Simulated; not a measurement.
Given:

MnF2:
```cif
data_F8Mn4
_chemical_formula_sum 'Mn4 F8'
_space_group_name_H-M_alt 'P 1'
_space_group_IT_number 1
_cell_length_a 4.94064
_cell_length_b 5.80030
_cell_length_c 5.34128
_cell_angle_alpha 90.000
_cell_angle_beta 90.000
_cell_angle_gamma 90.000
loop_
_space_group_symop_operation_xyz
  'x, y, z'
loop_
_atom_site_label
_atom_site_type_symbol
_atom_site_fract_x
_atom_site_fract_y
_atom_site_fract_z
_atom_site_occupancy
Mn1 Mn 0.50000 0.17041 0.75000 1
Mn2 Mn 0.50000 0.82959 0.25000 1
Mn3 Mn 0.00000 0.32959 0.25000 1
Mn4 Mn 0.00000 0.67041 0.75000 1
F1 F 0.72844 0.10705 0.07955 1
F2 F 0.27156 0.89295 0.92045 1
F3 F 0.77156 0.39295 0.57955 1
F4 F 0.22844 0.60705 0.42045 1
F5 F 0.22844 0.39295 0.92045 1
F6 F 0.77156 0.60705 0.07955 1
F7 F 0.27156 0.10705 0.42045 1
F8 F 0.72844 0.89295 0.57955 1
```
The run is spin-polarised.

This is the r²SCAN-relaxed structure.

Problem. All from DFT-r²SCAN with PAW potentials, unless another level is named. Estimate the magnetic order.

Solution. antiferromagnetic.

Problem. Next, the Bader charges?

Solution. Mn +1.64, F -0.82 e.

Space group Pbcn. The first step of the workflow began from a Materials Project structure, measured or hypothetical; the Crystallography Open Database copy checked does not list it. COD files the formula under space group No. 136, so this cell is another polymorph or a model. Whether it is the stable phase at ambient conditions was not checked. The r²SCAN relaxation kept the symmetry of its start, as lowered by the spin order; its stability against distortions is not shown here. Spin order of the final state: antiferromagnetic, chosen from 4 collinear starts compared on coarse meshes (ties went to the first, and starts can fall back to one state), not a proven ground state. Other orbital occupations within this spin state were not tried. No Hubbard U is applied.

Potentials: the later of the program's two PAW sets.
